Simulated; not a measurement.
# Polymorphs of Ga2GeO

Method: DFT PBE, scalar-relativistic, plane waves, PAW. All cells share a 420 eV cutoff and Γ-centred k meshes spaced at most about 0.3 Å⁻¹ (about 0.25 or finer for metals, 2π included). No spin polarisation.

Formation energies are uncorrected and refer to the elements' standard structures at the same level (O₂ as a molecule).

Temperature and zero-point effects are left out. The comparison covers the computed candidates alone. No dispersion correction is applied, so the spacing and binding between layers, chains or molecules are poorly described (P4/mmm at 15.8 Å³/atom), and this can change margins and order among such cells. The zero gap of P-6m2, P6_3/mmc, P4/mmm at 15.8 Å³/atom, P6/mmm, P4/mmm at 15.4 Å³/atom may come from the functional, which often closes small gaps.

Invented guesses were relaxed alike, and ends that match in structure were merged. ΔE counts from the first row. Coordination counts Ga or Ge atoms around O (for each partner element, those within 1.25 times its shortest distance or 1.15 times the sum of covalent radii, where it is the nearest in units of that sum or under 1.3; the shortest distance is added where it is long for a bond). The ends were matched against large subsets of the Crystallography Open Database and the Materials Project, so a missing match doesn't prove that a structure is unreported.

```
#             reached from  type and space group  atoms  Å³/atom    coordination  ΔE (meV/atom)  gap on mesh (eV)  in databases
1     Co2SbTe type (P-6m2)       P-6m2 (No. 187)      4     15.5  O 6 from 2.3 Å              0              0.00      no match
2     HfTiN2 type (P4/mmm)      P4/mmm (No. 123)      4     15.7  O 6 from 2.5 Å            124              0.00      no match
3  Mg2SiPt type (P6_3/mmc)    P6_3/mmc (No. 194)      8     18.1             O 2            165              0.00      no match
4    Tb2AgPd type (P4/mmm)      P4/mmm (No. 123)      4     15.8  O 8 from 2.4 Å            211              0.00      no match
5              random cell      P6/mmm (No. 191)      4     20.2             O 2            290              0.00      no match
6     YAgSn2 type (P4/mmm)      P4/mmm (No. 123)      4     15.4  O 8 from 2.7 Å            389              0.00      no match
7    GaCo2Ni type (P4/mmm)      P4/mmm (No. 123)      4     16.2  O 4 from 2.5 Å            399              0.00      no match
```

The lowest: Space group P-6m2 (No. 187), hexagonal, a = 2.995 Å, c = 7.993 Å. Ga is surrounded by 3 O at 2.28 Å, 7 Ga at 2.96–3.00 Å and 3 Ge at 3.05 Å; Ge is surrounded by 6 Ge at 3.00 Å and 6 Ga at 3.05 Å; around O lie 6 Ga at 2.28 Å. Its energy over the elements is −0.35 eV/atom. It lies below the elements, which doesn't yet make it stable against other compounds or structures. An observed structure of this formula, if there is one, may be missing.

```yaml
crystal:
  lattice:
    - [2.99518, 0.00000, 0.00000]
    - [-1.49759, 2.59390, 0.00000]
    - [0.00000, 0.00000, 7.99279]
  atoms:
    - { symbol: Ga, position: [0.00000, 0.00000, 0.81495] }
    - { symbol: Ga, position: [0.00000, 0.00000, 0.18504] }
    - { symbol: Ge, position: [0.66667, 0.33333, 0.50000] }
    - { symbol: O, position: [0.33333, 0.66667, 0.00000] }
```

The second: Space group P4/mmm (No. 123), tetragonal, a = 3.574 Å, c = 4.923 Å. Around Ga on its first site lie 2 Ge at 2.46 Å and 4 O at 2.53 Å; Ga on its second site has 2 O at 2.46 Å and 4 Ge at 2.53 Å; Ge has 6 Ga at 2.46–2.53 Å; O has 6 Ga at 2.46–2.53 Å. Counting Ga or Ge atoms around O, the first has O 6 from 2.3 Å and the second has O 6 from 2.5 Å. Cells relaxed within their symmetry can be saddle points.

```yaml
crystal:
  lattice:
    - [3.57411, 0.00000, 0.00000]
    - [0.00000, 3.57411, 0.00000]
    - [0.00000, 0.00000, 4.92255]
  atoms:
    - { symbol: Ga, position: [0.00000, 0.00000, 0.50000] }
    - { symbol: Ga, position: [0.50000, 0.50000, 0.00000] }
    - { symbol: Ge, position: [0.00000, 0.00000, 0.00000] }
    - { symbol: O, position: [0.50000, 0.50000, 0.50000] }
```

Some structure types and database cells were kept out of the candidates from the start, so a known form may be missing.
